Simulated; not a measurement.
Question: Free-standing sheets of As, non-polar puckered (black-phosphorus)-type layer and Te, β-tellurene-type layer are relaxed with the unnamed program at the PBE level (PAW). Aligned at the vacuum level, what band offsets and what type of junction result?

Answer: As: VBM -4.65, CBM -3.81 eV; Te: VBM -4.84, CBM -3.57 eV. Valence offset 0.19 eV (As higher), conduction offset 0.24 eV (As lower): type I (straddling).

Natural alignment of Kohn–Sham levels: no interface dipole, strain or quasiparticle shift.

All cells were relaxed under the symmetry of their starts (and spin orders); stability against distortions was not tested throughout. Scalar-relativistic: spin–orbit coupling is off unless named, which matters more the heavier the elements. Constructed layers (a layer type filled with these elements): As, non-polar puckered (black-phosphorus)-type layer; Te, β-tellurene-type layer.

Potentials: the later of the program's two PAW sets.

Edges and masses are those of Kohn–Sham bands, whose gap is no quasiparticle gap.
